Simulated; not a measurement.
The relaxed structure here is a generated cell of As: the first start was made by placing the elements on the sites of a structure type, and the end was not matched to a known phase here, so it may be hypothetical. Known forms of As include space group No. 166.

A relaxed structure of As. Space group Pm-3n (No. 223). The numbers are results of r2SCAN (plane waves to 500 eV, PAW, scalar-relativistic), not measurements.

```xyz
8
Lattice="5.3753 0.0000 0.0000 0.0000 5.3753 0.0000 0.0000 0.0000 5.3753" Properties=species:S:1:pos:R:3 pbc="T T T"
As     1.3438     0.0000     2.6877
As     4.0315     0.0000     2.6877
As     0.0000     2.6877     1.3438
As     0.0000     2.6877     4.0315
As     2.6877     1.3438     0.0000
As     2.6877     4.0315     0.0000
As     0.0000     0.0000     0.0000
As     2.6877     2.6877     2.6877
```

```yaml
volume_per_atom: 19.41 Å³
band_gap: zero (metallic)
Density of states at the Fermi level: about 0.94 states/eV/atom (0.05 eV Fermi–Dirac broadening, 9×9×9 k-mesh)
shortest_distances: As–As 2.69 Å
k-mesh: 9×9×9
```

No spin polarisation in the result.

The run could not lose the symmetry of its start, so the end can be a saddle point.

All atoms sit on sites fixed by symmetry, so only the cell could relax.
